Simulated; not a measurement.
Computed properties of PbS

PbS:
```xyz
4
Lattice="2.0968 -6.1151 0.0000 2.0968 6.1151 0.0000 0.0000 0.0000 4.2956" Properties=species:S:1:pos:R:3 pbc="T T T"
Pb     2.0968    -4.4871     3.2217
Pb     2.0968     4.4871     1.0739
S      2.0968    -1.7799     3.2217
S      2.0968     1.7799     1.0739
```

Space group Cmcm (No. 63); conventional cell a = 4.194 Å, b = 12.230 Å, c = 4.296 Å, α = β = γ = 90.00°.

Method: plane-wave PAW PBE. The cell and atoms are relaxed at this level. Other levels are named where they apply.

**Cell and energy**

```json
{
  "volume_per_atom": "27.54 Å³",
  "density": "7.21 g/cm³",
  "Formation energy from the elements (no fitted shifts)": "-0.51 eV/atom"
}
```

**Electronic structure**

```json
{
 "band_gap": "1.15 eV (indirect)",
 "valence_band_maximum": "on the T–Y line, 23 % of the way from T (k = -0.500, 0.500, 0.383 in fractions of the reciprocal vectors)",
 "conduction_band_minimum": "on the Y–C0 line, 22 % of the way from Y (k = 0.451, 0.451, 0.000 in fractions of the reciprocal vectors) (2 equivalent valleys)",
 "smallest_direct_gap_on_the_standard_path": "1.20 eV",
 "electron_effective_mass": "0.10, 1.4, 3.0 mₑ (principal values)",
 "hole_effective_mass": "0.15, 0.17, 1.6 mₑ (principal values)"
}
```

The workflow started from a Materials Project entry (that database holds measured and hypothetical structures alike); the Crystallography Open Database copy checked does not list it. It is not the phase usual at ambient conditions (space group No. 225). The cell was relaxed with PBE under the symmetry of its start; whether a distortion lowers the energy is not shown. A crystal of weakly bound layers computed without a dispersion correction: the cell and the soft elastic constants depend strongly on that. The references are the lowest solids computed at this level, not always the standard phases. Spin–orbit coupling is left out wherever it is not named.

Potentials: the later of the program's two PAW sets.
